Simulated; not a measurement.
**Defects and dopants in SiO2**

Calculated with a plane-wave PAW code (scalar-relativistic, PAW set soft_2), not measured. The host crystal, relaxed (Kohn–Sham gap 5.82 eV):

```cif
data_structure
_symmetry_space_group_name_H-M 'P 1'
_symmetry_Int_Tables_number 1
_cell_length_a 5.0854
_cell_length_b 5.0854
_cell_length_c 5.0854
_cell_angle_alpha 121.344
_cell_angle_beta 121.344
_cell_angle_gamma 87.688
_cell_volume 91.02
loop_
_atom_site_label
_atom_site_type_symbol
_atom_site_fract_x
_atom_site_fract_y
_atom_site_fract_z
_atom_site_occupancy
Si1 Si 0.00000 0.00000 0.00000 1
Si2 Si 0.75000 0.25000 0.50000 1
O1 O 0.37500 0.22143 0.34643 1
O2 O 0.97143 0.62500 0.84643 1
O3 O 0.77857 0.12500 0.15357 1
O4 O 0.87500 0.02857 0.65357 1
```

Atoms are relaxed in small periodic supercells at the host's cell. Formation energies are those of the neutral defect, with atoms from and to the elements' standard states and no corrections; they are left out where an element with a U changes, an open 4f shell is known to end too high at times, atoms moved far or the cell holds a carrier in a band. Levels (charge-transition levels between lowest states, in eV over the host's valence band top) are given only between neighbouring charges that were both run, relaxed alike and hold no carrier in the host's bands; gaps are mostly too small at this level of theory, and levels shift with them. Distances are those to the atoms of the nearest element, out to 1.25 times the shortest (mean and range); atoms of other elements can lie among them. They are left out where the atom moved off its site or the cell is too small to hold the shell. Moments under 0.05 μB aren't shown.

| defect | method | host atoms | formation energy (eV) | moment on the added atom (μB) | nearest element, host → defect (Å) | levels (eV) | notes |
| --- | --- | --- | --- | --- | --- | --- | --- |
| Ge on a Si site | PBEsol | 24 | 3.70 | – | 4 O: 1.62 → 1.74 | – | – |
| As on a Si site | PBEsol | 24 | 7.01 | 0.14 | 4 O: 1.62 → 1.84 | (+1/0) 3.34 | – |
| Y on a Si site | PBEsol | 24 | – | – | 4 O: 1.62 → 2.11 | – | b d |
| Zr on a Si site | PBEsol | 24 | -0.32 | – | 4 O: 1.62 → 1.94 | – | – |
| Nb on a Si site | PBEsol | 24 | 3.04 | 0.42 | 4 O: 1.62 → 1.91 | – | – |
| Sn on a Si site | PBEsol | 24 | 4.90 | – | 4 O: 1.62 → 1.93 | – | – |
| Sb on a Si site | PBEsol | 24 | 6.79 | 0.11 | 4 O: 1.62 → 1.99 | – | – |
| Te on an O site | PBEsol | 24 | – | – | – | – | b |
| Gd on a Si site | PBEsol | 24 | – | 6.64 | 4 O: 1.62 → 2.12 | – | a b c d |

Notes: a, Gd without a U keeps its half-filled shell, but its 4f levels lie too near the Fermi level; b, atoms moved by 0.8 Å or more, so the name tells the start and not the end, and no energy is given; c, open f or d shells may hold a state above the lowest; d, the neutral cell holds a carrier in a band of the host.

Among the PBEsol rows the formation energy rises in the order Zr on a Si site (-0.32), Nb on a Si site (3.04), Ge on a Si site (3.70), Sn on a Si site (4.90), Sb on a Si site (6.79), As on a Si site (7.01).

Caveats: atoms kept the symmetry of the start, so a distorted state could lie lower; small cells.

Run times: 33 of the runs behind this took 1 to 34 s of wall time each (median 7.4 s), on 8 threads of Arm Neoverse V1 or Arm Neoverse V2. Of these: PBEsol single point (5 runs, 24 atoms), 1 to 1.2 s each; PBEsol cell relaxation (5 runs, 6 atoms), 6.7 to 8.5 s each; PBEsol relaxation (14 runs, 24 atoms), 5.5 to 34 s each; PBEsol phonon run (4 runs), 26 to 34 s each. Launch command: `dft run input.yaml --threads 8 --pin off --max-ram 16384MiB --backend cpu --events-out ev --progress --plain --runs-dir out`. Each time covers all that its run computed. The machines were shared with other jobs. The program was a development build.
